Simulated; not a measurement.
## Os: a form to analyse

A model phase of Os is cubic.

Simulated powder pattern, Cu Kα, λ = 1.54184 Å (kinematic, ideal powder, no thermal factors, no anomalous dispersion; the 18 strongest lines at most, above 1 %, up to 2θ = 90°):

| 2θ (°) | I/Imax (%) |
|---|---|
| 27.81 | 100 |
| 46.22 | 78 |
| 54.81 | 48 |
| 67.43 | 13 |
| 74.44 | 20 |
| 85.66 | 28 |

### Question
Assign Miller indices and find the cell.

### Answer
With 1/d² = (h² + k² + l²)/a², the values of sin²θ stand in the ratios 3 : 8 : 11 : 16 : 19 : 24. Centring F, a = b = c = 5.555 Å, α = β = γ = 90.00°. Lines: 27.81° (111), 46.22° (220), 54.81° (311), 67.43° (400), 74.44° (331), 85.66° (422). The structure behind the pattern has space group Fd-3m, origin choice 1 (No. 227); the lines alone need not fix it.

Relaxed structure: PBE, not spin-polarised, no dispersion term. These elements were put into this structure type; it need not be a real phase. Worked out with spglib and pymatgen to 0.01 Å.
